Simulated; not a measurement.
Relaxed-ion elastic tensor of As (fcc (Cu type), Fm-3m) in GPa (Voigt order), DFT-LDA with PAW potentials; density 6.86 g/cm³, 18.14 Å³ per atom.

|  | 1 | 2 | 3 | 4 | 5 | 6 |
|---|---|---|---|---|---|---|
| 1 | 64.9 | 108 | 108 | 0.0 | 0.0 | 0.0 |
| 2 | 108 | 64.9 | 108 | 0.0 | 0.0 | 0.0 |
| 3 | 108 | 108 | 64.9 | 0.0 | 0.0 | 0.0 |
| 4 | 0.0 | 0.0 | 0.0 | -2.1 | 0.0 | 0.0 |
| 5 | 0.0 | 0.0 | 0.0 | 0.0 | -2.1 | 0.0 |
| 6 | 0.0 | 0.0 | 0.0 | 0.0 | 0.0 | -2.1 |

Problem. Is the crystal mechanically stable?

Solution. No: the smallest eigenvalue of C is -43.1 GPa.

A made-up cell: these elements were put on the sites of a structure type. It is not the phase usual at ambient conditions (space group No. 166). The LDA relaxation kept the symmetry of its start. At this level the phase is mechanically unstable. As this level gives no gap, shear constants depend on the k-mesh and smearing (Fermi–Dirac, 0.1 eV here).

Potentials: the earlier of the program's two PAW sets. The files were generated under PBE; for other functionals the program regenerates the frozen cores, and for LDA and PBEsol the local potential too.
